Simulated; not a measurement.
The end point of a relaxation of Cs. These are PBE (plane waves to 420 eV, PAW, scalar-relativistic) values and carry that method's errors.

```xyz
1
Lattice="0.0000 3.8776 3.8776 3.8776 0.0000 3.8776 3.8776 3.8776 0.0000" Properties=species:S:1:pos:R:3 pbc="T T T"
Cs     0.0000     0.0000     0.0000
```

Determine the symmetry and give the standard cell with its independent sites.

Space group Fm-3m (No. 225); a = 7.7553 Å, b = 7.7553 Å, c = 7.7553 Å, α = 90.00°, β = 90.00°, γ = 90.00°

```json
[
 {"atom": "Cs", "site": "4a", "symmetry": "m-3m", "x": "0.0000", "y": "0.0000", "z": "0.0000"}
]
```

This is the fcc (Cu type).

Give the shortest distances between elements (the closest pairs, up to four, under 3.6 Å).

.

```json
{
  "volume_per_atom": "116.61 Å³"
}
```

No spin polarisation in the result.

The run could not lose the symmetry of its start.

The relaxed structure has the type that Cs is known to take under pressure; here it was relaxed at zero pressure, from a generated start.
